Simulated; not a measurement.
Input:

Input:
```yaml
crystal:
  lattice:
    - [3.9664654714, 0.0, 0.0]
    - [0.0, 3.9664654714, 0.0]
    - [0.0, 0.0, 3.9664654714]
  atoms:
    - { symbol: Pb, position: [0.0, 0.0, 0.0] }
    - { symbol: Ti, position: [0.5, 0.5, 0.5] }
    - { symbol: O, position: [0.0, 0.5, 0.5] }
    - { symbol: O, position: [0.5, 0.0, 0.5] }
    - { symbol: O, position: [0.5, 0.5, 0.0] }
kpoints:
  mp_grid: { grid: [7, 7, 7] }
hamiltonian:
  xc: pbe
  pseudopotentials: { kind: paw }
scf:
  occupations: { method: fixed }
elastic: { mode: relaxed_ion, stencil: two_point, amplitude: 0.005, f_tol: 0.0005 }
```

Output (shortened):

```
Pseudopotential: Pb, paw, valence charge 14
Pseudopotential: Ti, paw, valence charge 12
Pseudopotential: O, paw, valence charge 6
Functional definition: PBE
Crystal: 5 atoms, lattice volume = 62.404 Å³
Basis set: ecut = 420 eV, 1213 PW (Γ), exchange–correlation on 54×54×54 points (8 copies of the dense FFT grid, shifted against one another)
Bands: 27, of which v1, the nominal top of the filled ones, is band 22 counted from 1 (21 counted from 0)
Symmetry: 48 space group operations
Space group: Pm-3m (ITA 221), of the structure as read, at distance tolerance 4.0e-5 Å
k-points: 20 of 343
SCF 1 converged in 11 iterations: F = -16112.337740 eV  dr2 = 1.37e-14
Crystal: 5 atoms, lattice volume = 62.092 Å³
Symmetry: 16 space group operations
k-points: 40 of 343
SCF 2 converged in 11 iterations: F = -16112.336406 eV  dr2 = 1.35e-14
Crystal: 5 atoms, lattice volume = 62.716 Å³
Basis set: ecut = 420 eV, 1221 PW (Γ), exchange–correlation on 54×54×54 points (8 copies of the dense FFT grid, shifted against one another)
SCF 3 converged in 9 iterations: F = -16112.336423 eV  dr2 = 7.19e-14
Crystal: 5 atoms, lattice volume = 62.403 Å³
Symmetry: 8 space group operations
k-points: 64 of 343
SCF 4 converged in 10 iterations: F = -16112.337382 eV  dr2 = 2.53e-14
Crystal: 5 atoms, lattice volume = 62.403 Å³
SCF 5 converged in 9 iterations: F = -16112.337382 eV  dr2 = 5.97e-14
SCF converged after 11 iterations
Free energy (F): -16112.337740 eV
Harris-Foulkes:  -16112.337740 eV  (|F-HF|=7.28e-12)
Internal energy: -16112.337740 eV  (E = F + TS)
E sigma→0 (E₀):  -16112.337740 eV
Fermi energy:    10.305951 eV
--- Per-component energies (eV) ---
  E_band       = -166.763509
  E_kinetic    = 1082.708608
  E_local      = -2587.267330  (includes V_loc(G=0)·N_el)
  E_nonlocal   = 496.325676
  E_hartree    = 991.025536
  E_xc         = -542.438367
  E_vxc        = -540.289732  (∫ρ·V_xc dr)
  E_paw        = -11919.778563  (= ΣΔE_a)
  E_vpaw       = -600.299306  (= ΣTr[D̂ρ^β])
  E_aug_tail   = 0.007506  (compensation charges beyond the density's cutoff)
  E_ewald      = -3632.920806
  E_smearing   =  0.000000  (= −TS)
  E_closure    = 0.000000  (closes the sum)
  Σ components = -16112.337740   (vs F -16112.337740, Δ=0.00e0)
--- Forces (eV/Å), atoms counted from 1 ---
  atom   1  Pb     0.00000000     0.00000000     0.00000000
  atom   2  Ti     0.00000000     0.00000000     0.00000000
  atom   3  O      0.00000000     0.00000000     0.00000000
  atom   4  O      0.00000000     0.00000000     0.00000000
  atom   5  O      0.00000000     0.00000000     0.00000000
  max |Σ_I F_I| component: 0.0 eV/Å
--- Stress (GPa, compression-positive) ---
        0.000323       0.000000       0.000000
        0.000000       0.000323       0.000000
        0.000000       0.000000       0.000323
  P = ⅓ Tr σ = 0.0003 GPa (0.003 kbar)
--- Band table (eV; the first three rows and the last of 20) ---
  k-point 0: bands = ["-46.3889", "-22.6167", "-22.6167", "-22.6167", "-7.3662", "-6.3143", "-6.3143", "-5.0943", "-5.0943", "-5.0943", "-4.9538", "-4.9538", "4.5673", "6.7092", "6.7092", "6.7092", "9.0656", "9.0656", "9.0656", "9.5423", "9.5423", "9.5423", …
  k-point 1: bands = ["-46.3887", "-22.6275", "-22.6163", "-22.6163", "-7.2763", "-6.2812", "-6.2811", "-5.1019", "-5.1019", "-5.0936", "-4.9918", "-4.9495", "4.2124", "6.7888", "6.7888", "6.9361", "8.8677", "8.8677", "9.0198", "9.2257", "9.4791", "9.4791", …
  k-point 2: bands = ["-46.3883", "-22.6516", "-22.6154", "-22.6154", "-7.0645", "-6.2081", "-6.1981", "-5.1189", "-5.1189", "-5.0922", "-5.0853", "-4.9410", "3.6726", "6.6434", "7.0088", "7.0088", "8.3641", "8.3641", "8.9221", "9.4672", "9.5006", "9.5006", …
  k-point 19: bands = ["-46.3861", "-22.6658", "-22.6657", "-22.6657", "-6.2391", "-6.1906", "-6.1906", "-5.0598", "-5.0598", "-4.7543", "-4.7366", "-4.7366", "4.0887", "5.3483", "5.3483", "5.7950", "6.2373", "6.2740", "6.2740", "10.0702", "10.0702", …
--- Elastic constants: 2 strain directions × 2 members + reference (group order 48) ---
  dense FFT box of the reference and of every strained cell: 27×27×27
  strains applied: 11, 23; error gains: componentwise 1.00 (the most a stress slope's error grows in a printed constant), spectral 1.73 (1 for all six strains …
  C = ∂σ_k/∂η_j (tension-positive GPa; Voigt order 11 22 33 23 13 12):
       282.024    118.648    118.648      0.000      0.000      0.000
       118.648    282.024    118.648      0.000      0.000      0.000
       118.648    118.648    282.024      0.000      0.000      0.000
         0.000      0.000      0.000     97.687      0.000      0.000
         0.000      0.000      0.000      0.000     97.687      0.000
         0.000      0.000      0.000      0.000      0.000     97.687
  reference stress σ⁰ (GPa):      0.000      0.000      0.000      0.000      0.000      0.000
  moduli (Voigt/Reuss/Hill, GPa): K = 173.11/173.11/173.11   G = 91.29/90.59/90.94   E = 232.16   ν = 0.276
  mechanically stable: yes (min eigenvalue of sym C = 97.69 GPa)
  strain η (Voigt 11):  stress-route row diagonal C_11 = 282.02 GPa, energy-path curvature d²(F+E_count+ΔE)/dδ²/Ω₀ = 282.31 GPa
         δ    σ_11 (GPa)             F (eV)   n_scf  n_hpsi   n_pw
    -5.000e-3      -1.4510      -16112.3364064      11   23439   1235   relax 0 steps, max|allowed force component| 0.0 eV/Å
     5.000e-3       1.3693      -16112.3364225       9   20980   1243   relax 0 steps, max|allowed force component| 0.0 eV/Å
  strain η (Voigt 23):  stress-route row diagonal C_44 = 97.69 GPa, energy-path curvature d²(F+E_count+ΔE)/dδ²/Ω₀ = 97.84 GPa
         δ    σ_23 (GPa)             F (eV)   n_scf  n_hpsi   n_pw
    -5.000e-3      -0.4884      -16112.3373824      10   37326   1237   relax 0 steps, max|allowed force component| 0.0 eV/Å
     5.000e-3       0.4884      -16112.3373824       9   31927   1237   relax 0 steps, max|allowed force component| 0.0 eV/Å
```

Cost: about 24 core-seconds (a rough figure) on shared cores.

This is a known high-temperature phase of the composition, computed here at zero pressure and temperature. The cell was relaxed with PBE under the symmetry of its start. At this level the phase is dynamically unstable (imaginary phonons). The run is not spin-polarised. Spin–orbit coupling is left out wherever it is not named.

Potentials: the later of the program's two PAW sets.

The program is a plane-wave DFT code.
